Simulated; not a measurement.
input.yaml:

```yaml
crystal:
  lattice:
    - [0.0, 3.9546766477, 3.9546766477]
    - [3.9546766477, 0.0, 3.9546766477]
    - [3.9546766477, 3.9546766477, 0.0]
  atoms:
    - { symbol: Ra, position: [0.0, 0.0, 0.0] }
    - { symbol: Br, position: [0.25, 0.25, 0.25] }
    - { symbol: Br, position: [0.75, 0.75, 0.75] }
basis:
  ecutwfc: 600
  ecutrho_ratio: 5
kpoints:
  mp_grid: { grid: [6, 6, 6] }
  band_path:
    path:
      - [[0.0, 0.0, 0.0], [0.5, 0.0, 0.5], [0.625, 0.25, 0.625]]
      - [[0.375, 0.375, 0.75], [0.0, 0.0, 0.0], [0.5, 0.5, 0.5], [0.5, 0.25, 0.75], [0.5, 0.0, 0.5]]
    npoints: 14
hamiltonian:
  xc: r2scan
scf:
  occupations: { method: gaussian, width: 0.05 }
output:
  forces: true
  stress: true
  eigenvalues: true
  populations: true
  dos: { projected: true, de: 0.02, nscf_kmesh: { grid: [9, 9, 9] } }
  bader: true
```

The start was a prototype's sites filled with these elements, not a measured cell.

Q: Predict the main results.

A: Pressure 0.0 GPa, gap on the mesh 4.90 eV (r²SCAN, scalar-relativistic).

The output:

```
Pseudopotentials: kind: paw
Pseudopotential: Ra, paw, valence charge 20, recommended cutoff 540 eV (normal), Ra.paw
Pseudopotential: Br, paw, valence charge 7, recommended cutoff 500 eV (meta_gga), Br.paw
Crystal: 3 atoms, lattice volume = 123.698 Å³
Basis set: ecut = 600 eV, 4111 PW (Γ), exchange–correlation on 200×200×200 points (64 copies of the dense FFT grid, shifted against one another)
Bands: 21, of which v1, the nominal top of the filled ones, is band 17 counted from 1 (16 counted from 0)
Symmetry: 48 space group operations
Space group: Fm-3m (ITA 225), of the structure as read, at distance tolerance 5.0e-5 Å
k-points: 16 of 216
Initial density: superposition of atomic densities (chi_scale 0.1, normalization cell, long waves kept (reshape's long-wave potential 0.00 eV rms))
Initial wavefunctions: pseudopotential atomic-orbital guess
Functional: x = r2scan, c = r2scan; τ floored in thin density (d = 2e-4 eV/Å³)
```

SCF trace (energy estimate counted from the last row):
| iteration | ΔE (eV) | density residual (eV) |
| --- | --- | --- |
| 1 | -1.620 | 3.65e0 |
| 2 | -0.023 | 1.58e-1 |
| 3 | 0.005 | 1.59e-2 |
| 4 | 5.9e-04 | 6.48e-4 |
| 5 | -4.1e-05 | 1.69e-5 |
| 6 | 0.000 | 1.15e-7 |
| 7 | 0.000 | 3.44e-9 |

```
SCF 1 converged in 7 iterations: F = -20960.658805 eV  dr2 = 3.44e-9
NSCF: frozen V_eff on 86 k-points
NSCF: frozen V_eff on 35 k-points
SCF converged after 7 iterations
Free energy (F): -20960.658805 eV
E sigma→0 (E₀):  -20960.658805 eV
Fermi energy:    5.558370 eV
--- Forces (eV/Å), atoms counted from 1 ---
  atom   1  Ra     0.00000000     0.00000000     0.00000000
  atom   2  Br     0.00000000     0.00000000     0.00000000
  atom   3  Br     0.00000000     0.00000000     0.00000000
--- Stress (GPa, compression-positive) ---
        0.002188       0.000000       0.000000
        0.000000       0.002188       0.000000
        0.000000       0.000000       0.002188
  P = ⅓ Tr σ = 0.0022 GPa (0.022 kbar)
--- Löwdin populations: 3 sites ---
  site symbol       q [e]
     0     Ra     18.3603
     1     Br      7.7350
     2     Br      7.7350
--- Bader charges: 3 sites ---
  site symbol  charge [e]  shift [e]
     0     Ra      1.6296     0.0000
     1     Br     -0.8148     0.0000
     2     Br     -0.8148     0.0000
  estimated error of the sums over rays = 1.1e-3 e
```

It took of the order of 90 core-seconds on a shared host.

Semilocal functionals underestimate band gaps, commonly by a third or more. These numbers lack spin–orbit coupling.
